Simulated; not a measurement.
Stress against strain in La3Tl

```xyz
4
Lattice="5.0600 0.0000 0.0000 0.0000 5.0600 0.0000 0.0000 0.0000 5.0600" Properties=species:S:1:pos:R:3 pbc="T T T"
La    0.0000    2.5300    2.5300
La    2.5300    0.0000    2.5300
La    2.5300    2.5300    0.0000
Tl    0.0000    0.0000    0.0000
```

Atom numbers follow the list: La1, La2, La3, Tl4.

The geometry is COD entry 1522573, unchecked; take it as a test cell.

Spin–orbit coupling is left out, though it moves levels of the heavy atoms by tenths of an eV or more.

All numbers below come from an electronic-structure code, DFT, LDA, all-electron LAPW, scalar-relativistic.

Settings: a Γ-centred 8×8×8 k mesh, Fermi–Dirac smearing of 0.08 eV, basis error target 0.5 meV/atom, no spin polarisation.

The strain is applied along the Cartesian axes of the cell as listed (the other components stay zero). Fractional coordinates are held (clamped ions).

σ is the change of stress from the unstrained cell, whose pressure is -3.59 GPa (positive in compression); in σ tension is positive, so slopes are stress–strain coefficients at that pressure. In a metal the k mesh adds noise.

Only quantities that a quadratic follows smoothly over the whole series are listed; rougher ones are left out.

```tsv
εxx = εyy	σzz (GPa)	σxx (GPa)
-0.0200	-1.08	-1.65
-0.0100	-0.51	-0.78
0.0000	0.00	0.00
0.0200	0.87	1.34
```

Question: Fit the series and read off the stiffness at zero strain.

Answer: Least-squares fits y = p0 + p1 x + p2 x² to the rows give σzz (GPa): p1 = 48.7, p2 = -270; σxx (GPa): p1 = 74.7, p2 = -390. So 2 C12 = 49 GPa and C11 + C12 = 75 GPa.

Question: One run, at εxx = εyy = 0.0100, is withheld. Predict its row.

Answer: The fits give 0.46, 0.71; the run gave 0.46, 0.71.

Time and hardware: 5 timed runs behind this (inputs of 4 atoms) took 56 s to 2.9 min of wall time each (median 2.7 min), on one thread of Arm Neoverse V2 or Intel Xeon 6975P-C (Granite Rapids). Launch command: `dft run input.yaml --threads 1 --pin off --max-ram 4096MiB --backend cpu --events-out ev --progress --plain --runs-dir out`. The hosts were shared with other jobs. The program was a development build.
